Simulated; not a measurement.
Be₂C:
```
CELL_PARAMETERS angstrom
      0.00000     2.16046     2.16046
      2.16046     0.00000     2.16046
      2.16046     2.16046     0.00000
ATOMIC_POSITIONS crystal
  Be 0.25000 0.25000 0.25000
  Be 0.75000 0.75000 0.75000
  C  0.00000 0.00000 0.00000
```

Relaxed with r²SCAN. The unnamed program at the r²SCAN level (PAW) gives a gap of 1.53 eV.

Q: What gap does HSE06 give on the same cell (PAW)?

A: 1.91 eV, 0.38 eV more. The hybrid was solved on a coarser mesh and at special points; its gap is the smallest among all of these.

```tsv
k	v1 r²SCAN	c1 r²SCAN	v1 HSE06	c1 HSE06
Γ	0.00	4.65	(withheld)	(withheld)
X	-4.92	1.53	-5.21	1.91
L	-1.91	5.56	(withheld)	(withheld)
W	-6.20	6.30	(withheld)	(withheld)
K	-4.15	3.74	(withheld)	(withheld)
```

Q: Top valence (v1) and lowest conduction level (c1) in eV from each method's valence maximum (which need not be a listed point): supply the withheld HSE06 values.

A: 
- Γ, v1 HSE06: 0.00
- Γ, c1 HSE06: 5.14
- L, v1 HSE06: -2.02
- L, c1 HSE06: 6.05
- K, v1 HSE06: -4.39
- K, c1 HSE06: 4.20
- W, v1 HSE06: -6.56
- W, c1 HSE06: 6.77

Cost on shared cores: the r²SCAN run (SCF on a 11×11×11 mesh, then bands and DOS) around 12 core-seconds (rough), the HSE06 run (SCF on 8×8×8, then a few points) roughly 60 core-seconds; the tasks are unlike.

Space group Fm-3m (fluorite or antifluorite type). The cell was relaxed with r²SCAN under the symmetry of its start; phonons on a q-mesh show no instability.

Potentials: the later of the program's two PAW sets.
